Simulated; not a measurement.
Computed with DFT PBE+D3(BJ), scalar-relativistic, plane waves, PAW. Settings: cutoff 420 eV, Γ-centred meshes spaced at most about 0.3 Å⁻¹, and about 0.25 Å⁻¹ or finer for metals (2π included), Gaussian smearing. No spin polarisation.

All energies are static (0 K, no zero-point motion).

Two relaxed structures of SnTe2:

A.

```
Sn Te
1.0
     4.19109    0.00000    0.00000
    -2.09555    3.62959    0.00000
     0.00000    0.00000   12.01588
Sn Te
2 4
Direct
  0.33333 0.66667 0.12021
  0.66667 0.33333 0.62021
  0.66667 0.33333 0.97432
  0.00000 0.00000 0.27126
  0.33333 0.66667 0.47432
  0.00000 0.00000 0.77126
```

B.

```
Sn Te
1.0
     4.04373    0.00000    0.00000
    -2.02186    3.50197    0.00000
     0.00000    0.00000   14.80586
Sn Te
2 4
Direct
  0.00000 0.00000 0.00000
  0.00000 0.00000 0.50000
  0.66667 0.33333 0.12261
  0.33333 0.66667 0.87739
  0.33333 0.66667 0.62261
  0.66667 0.33333 0.37739
```

Question: Which is lower in energy, and by how much?

Answer: A is lower, by 91 meV/atom. A has space group P6_3mc (No. 186), 30.5 Å³/atom and no gap on its mesh; B has space group P6_3/mmc (No. 194), 34.9 Å³/atom and no gap. In A, Sn has 6 Te at 2.99–3.02 Å; Te on its first site has 3 Sn at 2.99 Å and 3 Te at 3.44 Å; around Te on its second site lie 3 Sn at 3.02 Å and 3 Te at 3.44 Å. In B, Sn has 6 Te at 2.96 Å; around Te lie 3 Sn at 2.96 Å. Both come from invented guesses. Checks on A: no imaginary mode on a 2×2×1 q mesh.

Spin–orbit coupling, which can matter for Te, is left out. The zero gap of P6_3mc, P6_3/mmc may come from the functional, which often closes small gaps. Cells relaxed within their symmetry can be saddle points.
